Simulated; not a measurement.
Hf (diamond, space group No. 227) at seven volumes, PBEsol in a plane-wave PAW code, scaled uniformly. One row is withheld.

```tsv
V (Å³/atom)	P (GPa)
29.414	3.19
30.384	2.03
31.354	?
32.323	0.00
33.293	-0.91
34.263	-1.71
35.232	-2.41
```

Q: Fit the shown pressures and predict the withheld one.

A: Third-order Birch–Murnaghan: P = (3/2)B₀(x^(7/2) − x^(5/2))[1 + (3/4)(B′ − 4)(x − 1)] with x = (V₀/V)^(2/3). Least squares on the six rows gives V₀ = 32.309 Å³/atom, B₀ = 30.90 GPa, B′ = 2.19. At V = 31.354, x = 1.0202 and P = 0.96 GPa. The run itself gave 0.98 GPa.

Space group Fd-3m (diamond). The start of the workflow was typed in or built on a structure type; neither database checked (COD, Materials Project) lists it. It is not the phase usual at ambient conditions (space group No. 194). Symmetry was held in the PBEsol relaxation. At this level the phase is mechanically unstable. No spin polarisation was allowed. Spin–orbit coupling is left out wherever it is not named.

Potentials: the earlier of the program's two PAW sets. The files were generated under PBE; for other functionals the program regenerates the frozen cores, and for LDA and PBEsol the local potential too.
